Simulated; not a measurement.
The relaxed structure here is a generated cell of Si2Mo: the first start was made by placing the elements on the sites of a structure type, and the end was not matched to a known phase here, so it may be hypothetical. Known forms of Si2Mo include space group No. 139.

A relaxed structure of Si$_{2}$Mo. Space group P6/mmm (No. 191). These are r2SCAN (plane waves to 500 eV, PAW, scalar-relativistic) values and carry that method's errors.

```cif
data_Mo2Si4
_chemical_formula_sum 'Si4 Mo2'
_space_group_name_H-M_alt 'P 1'
_space_group_IT_number 1
_cell_length_a 4.35871
_cell_length_b 4.35871
_cell_length_c 6.04258
_cell_angle_alpha 90.000
_cell_angle_beta 90.000
_cell_angle_gamma 120.000
loop_
_space_group_symop_operation_xyz
  'x, y, z'
loop_
_atom_site_label
_atom_site_type_symbol
_atom_site_fract_x
_atom_site_fract_y
_atom_site_fract_z
_atom_site_occupancy
Si1 Si 0.33333 0.66667 0.19429 1
Si2 Si 0.66667 0.33333 0.19429 1
Si3 Si 0.66667 0.33333 0.80571 1
Si4 Si 0.33333 0.66667 0.80571 1
Mo1 Mo 0.00000 0.00000 0.30946 1
Mo2 Mo 0.00000 0.00000 0.69054 1
```

For Si2Mo, the volume per atom comes out as 16.57 Å³, the band gap comes out as no gap (metallic) and the density of states at the Fermi level is about 0.51 states/eV/atom (0.05 eV Fermi–Dirac broadening, 12×12×8 k-mesh). The shortest distances is Mo–Mo 2.30 Å; Si–Si 2.35 Å; Mo–Si 2.61 Å. The k-mesh is 12×12×8.

Band energies at high-symmetry points (eV from the Fermi level; labels of this space group; no spin-orbit coupling), from −5 eV up to 2.2 eV:

```json
[
 {"point": "Γ", "energies": "-4.99 -4.99 -3.99 -3.37 -3.37 -2.27 -2.27 -1.51 0.46 0.75 0.75 1.62 1.65 1.65 1.82 1.82"},
 {"point": "M", "energies": "-4.81 -4.28 -3.42 -2.93 -2.34 -1.53 -1.22 -1.07 -0.98 -0.37 -0.13"},
 {"point": "K", "energies": "-3.91 -3.91 -3.78 -2.09 -0.81 -0.81 -0.57 -0.57 -0.20 -0.20 1.74"},
 {"point": "A", "energies": "-4.56 -4.56 -4.06 -4.06 -3.98 -3.83 -1.46 -1.46 -1.05 -1.05 -0.99 -0.78 -0.38"},
 {"point": "L", "energies": "-4.61 -2.73 -2.61 -2.50 -1.86 -1.73 -1.61 -1.11 -0.88 -0.86 -0.38 1.37"},
 {"point": "H", "energies": "-4.50 -2.33 -2.33 -1.65 -1.65 -0.91 -0.38 -0.38 -0.34 -0.34 0.60"}
]
```

The calculation was run without spin polarisation, so magnetic order was not tested.

The run could not lose the symmetry of its start: the end is stationary, and may be a saddle point rather than a minimum.
